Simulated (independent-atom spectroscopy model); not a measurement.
**Electron-excited X-ray lines of Li₃B₂SbO₆**

Material: Li₃B₂SbO₆, density 3.097 g/cm³ (from a DFT-relaxed cell). Calculated thin-foil intensities (RBEB ionisation, xraylib yields and rates) for an ideal detector. Only a fixed set of main lines is modelled (Kα, Kβ; from Sc Lℓ, Lη, Lα, Lβ1-4,6,15, Lγ1-3; from Gd Mα and Mβ, which are rough), and Siegbahn partners within 80 eV are merged at their weighted mean. Lines under 0.5 % are left out.

Conditions: 300 keV beam, spectrum up to 20 keV.

Peaks as energy (keV) (assignment, relative intensity): 0.183 (B Kα1,2, 19.4), 0.525 (O Kα1,2, 100.0), 3.188 (Sb Lℓ, 1.3), 3.604 (Sb Lα1,2, 35.8), 3.844 (Sb Lβ1, 15.7), 3.915 (Sb Lβ3,4, 6.0), 4.101 (Sb Lβ2,15, 4.5), 4.349 (Sb Lγ1, 2.0), 4.600 (Sb Lγ2,3, 1.2).

Q: How do the shares of the listed intensity compare with the atomic fractions?

A: O: 53.8 % of the intensity, 50.0 % of the atoms; Sb: 35.8 % of the intensity, 8.3 % of the atoms; B: 10.4 % of the intensity, 16.7 % of the atoms. Ionisation cross sections and fluorescence yields differ from line to line. No peak is listed for Li (not excited, outside the range or under the cut).
